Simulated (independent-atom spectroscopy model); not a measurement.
# X-ray reflectivity of Fe / SiO₂ / GaAs

Simulated: specular X-ray reflectivity by Parratt recursion with Névot-Croce roughness and Henke factors; no beam divergence or background; θ is the grazing angle of incidence, not 2θ. Photon energy 10000 eV; layers from the top.

```
layer  density (g/cm³)  thickness (nm)  roughness of its top (nm)
   Fe             7.68            48.3                       0.66
 SiO₂              2.1              26                       0.83
 GaAs             5.32       substrate                       0.23
```

(θ (°), log₁₀ R): (0.060, -0.02), (0.070, -0.02), (0.080, -0.02), (0.090, -0.02), (0.100, -0.03), (0.110, -0.03), (0.120, -0.03), (0.130, -0.04), (0.140, -0.04), (0.150, -0.04), (0.160, -0.05), (0.170, -0.05), (0.180, -0.05), (0.190, -0.06), (0.200, -0.06), (0.210, -0.07), (0.220, -0.08), (0.230, -0.08), (0.240, -0.09), (0.250, -0.10), (0.260, -0.12), (0.270, -0.13), (0.280, -0.15), (0.290, -0.19), (0.300, -0.24), (0.310, -0.34), (0.320, -0.49), (0.330, -0.62), (0.340, -0.79), (0.350, -0.93), (0.360, -0.90), (0.370, -1.04), (0.380, -1.35), (0.390, -1.28), (0.400, -1.17), (0.410, -1.32), (0.420, -1.59), (0.430, -1.66), (0.440, -1.61), (0.450, -1.58), (0.460, -1.56), (0.470, -1.69), (0.480, -2.07), (0.490, -2.16), (0.500, -1.79), (0.510, -1.68), (0.520, -1.87), (0.530, -2.31), (0.540, -2.41), (0.550, -2.16)

The reflectivity stays below one half from 0.31° on. Away from its ends the grid shows 5 minima deeper than 0.02 in log₁₀ R, and log₁₀ R is -2.2 at 0.55°.
